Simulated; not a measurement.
Consider the following.

ReB$_{2}$:
```xyz
3
Lattice="2.9294 0.0000 0.0000 -1.4647 2.5369 0.0000 0.0000 0.0000 3.4581" Properties=species:S:1:pos:R:3 pbc="T T T"
Re     0.0000     0.0000     0.0000
B      0.0000     1.6913     1.7291
B      1.4647     0.8456     1.7291
```

This is the PBEsol-relaxed structure.

Problem. All from DFT-PBEsol with PAW potentials, unless another level is named. Estimate the bulk modulus (Birch–Murnaghan fit).

Solution. 339 GPa.

Problem. Predict the highest zone-centre frequency.

Solution. 922 cm^-1.

Space group P6/mmm. A made-up cell: these elements were put on the sites of a structure type; neither database checked (COD, Materials Project) lists it. COD files the formula under space group No. 194, so this cell is another polymorph or a model. Whether it is the stable phase at ambient conditions was not checked. The PBEsol relaxation kept the symmetry of its start. At this level the phase is dynamically unstable (imaginary phonons). No spin polarisation was allowed. As this level gives no gap, phonon frequencies hold no LO–TO term and depend on the k-mesh and smearing (Fermi–Dirac, 0.1 eV here). On the denser mesh and wider smearing of the elastic run this cell carries a stress of 0.7 GPa. Scalar-relativistic: spin–orbit coupling is off unless named, which matters more the heavier the elements.

Potentials: the earlier of the program's two PAW sets. The files were generated under PBE; for other functionals the program regenerates the frozen cores, and for LDA and PBEsol the local potential too.
